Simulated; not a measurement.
Question: NiSb (NiAs type, P6_3/mmc) is relaxed with r²SCAN in a plane-wave PAW code. What lattice parameters of the conventional cell result?

Answer: a = 3.930 Å, c = 5.124 Å.

Question: Is it a metal or does it have a gap at this level?

Answer: No gap at this level.

The cell was relaxed with r²SCAN under the symmetry of its start. The workflow began spin-polarised and lost its moments. Scalar-relativistic: spin–orbit coupling is off unless named, which matters more the heavier the elements.

Potentials: the later of the program's two PAW sets.
